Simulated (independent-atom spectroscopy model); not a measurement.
# CaHg₃: calculated X-ray and electron spectroscopy data

Density 10.761 g/cm³ (from a DFT-relaxed cell); formula mass 642 g/mol; mass fractions Ca 6.2 %, Hg 93.8 %.

**Core-loss edges.** Calculated core-loss signals from Born partial cross sections, each subshell integrated from its own tabulated edge; fine structure, white lines and giant resonances are missing. Listed are K, p, d and f edges from 35 to 3200 eV; where a pair is split by more than 0.35 of the window only the lower edge is given, and overlap of windows is ignored.

Conditions: 200 keV beam, collection semi-angle 50 mrad, window 50 eV.

```
edge (eV)  assignment  relative intensity  cross section (b)
       64       Hg O3               100.0              43500
      100     Hg N6,7                20.7               9010
      346     Ca L2,3                 7.0               9110
      359       Hg N5                 2.4               1040
      577       Hg N3                 1.2                510
     2295       Hg M5                0.19               83.6
     2847       Hg M3               0.070               30.6
```

**Photoelectron survey.** Simulated without chemical shifts from Dirac-Slater cross sections, dipole angular factors and TPP-2M paths; analyser transmission is flat. The TPP-2M gap parameter is set to 0, which shortens the paths if the solid is an insulator. Listed are full shells bound by more than 14 eV, with kinetic energy above 150 eV and area above 1 % of the strongest (a doublet is listed only if both partners pass the cuts on binding and kinetic energy, and then whole if its stronger partner passes 1 %); Auger lines and the 2s levels of N, O and F are left out, and shallow levels are bands in real solids.

Conditions: photon energy 1486.7 eV, 90° between source and analyser.

```csv
binding energy (eV),assignment,relative intensity
25.4,Ca 3p,1.7
44.3,Ca 3s,1.3
64.5,Hg 5p3/2,12.2
83.1,Hg 5p1/2,5.0
99.9,Hg 4f7/2,97.0
104.0,Hg 4f5/2,76.1
127.0,Hg 5s,5.3
346.2,Ca 2p3/2,9.3
349.7,Ca 2p1/2,4.8
358.8,Hg 4d5/2,100.0
378.2,Hg 4d3/2,66.0
438.4,Ca 2s,7.8
576.6,Hg 4p3/2,44.1
680.2,Hg 4p1/2,14.3
802.2,Hg 4s,12.7
```

**Electron mean free paths.** Calculated: TPP-2M for λ, Dirac partial waves of free atoms for elastic scattering, and the effective attenuation length L = λ(1 − 0.738 ω), ω being the single-scattering albedo. The TPP-2M gap parameter is set to 0, which shortens the paths if the solid is an insulator. Both formulas are extrapolated above 2 keV.

TPP-2M valence count per formula unit: 38; free-electron plasmon energy 23.0 eV.

| energy (eV) | inelastic λ (nm) | elastic (nm) | transport (nm) | albedo | attenuation length (nm) |
| --- | --- | --- | --- | --- | --- |
| 100 | 0.468 | 0.275 | 1.03 | 0.312 | 0.360 |
| 500 | 1.01 | 0.682 | 2.80 | 0.265 | 0.812 |
| 700 | 1.27 | 0.826 | 3.31 | 0.278 | 1.01 |
| 1000 | 1.65 | 0.991 | 4.28 | 0.278 | 1.31 |
| 1110 | 1.78 | 1.04 | 4.72 | 0.274 | 1.42 |
| 1200 | 1.89 | 1.08 | 5.07 | 0.271 | 1.51 |
| 3000 | 3.86 | 1.73 | 13.6 | 0.221 | 3.23 |
| 7930 | 8.57 | 2.98 | 49.7 | 0.147 | 7.64 |

**X-ray fluorescence.** Calculated with the Sherman equation for a thick sample under monochromatic light: primary fluorescence only, ideal detector. Only a fixed set of main lines is modelled (Kα, Kβ; from Sc Lℓ, Lη, Lα, Lβ1-4,6,15, Lγ1-3; from Gd Mα and Mβ, which are rough), and Siegbahn partners within 80 eV are merged at their weighted mean. Lines under 1 keV or 0.3 % are left out.

Conditions: 59.54 keV photons, incidence 90°, take-off 30° from the surface.

```
energy (keV)  assignment  relative intensity  depth (μm)
       2.195    Hg Mα1,2                 2.2        0.49
       2.281       Hg Mβ                 1.4        0.53
       8.722       Hg Lℓ                 4.1         2.7
       9.899      Hg Lα2                11.1         3.7
       9.989      Hg Lα1               100.0         3.8
      10.647       Hg Lη                 1.9         4.4
      11.481      Hg Lβ6                 2.0         5.3
      11.561      Hg Lβ4                17.8         5.4
      11.824      Hg Lβ1                90.5         5.7
      11.923   Hg Lβ2,15                32.5         5.9
      11.992      Hg Lβ3                22.1         5.9
      13.830      Hg Lγ1                11.6         3.7
      14.158      Hg Lγ2                 3.3         3.9
      14.262      Hg Lγ3                 3.0         2.9
```

The depth is the 1/e sampling depth of each line in this geometry.
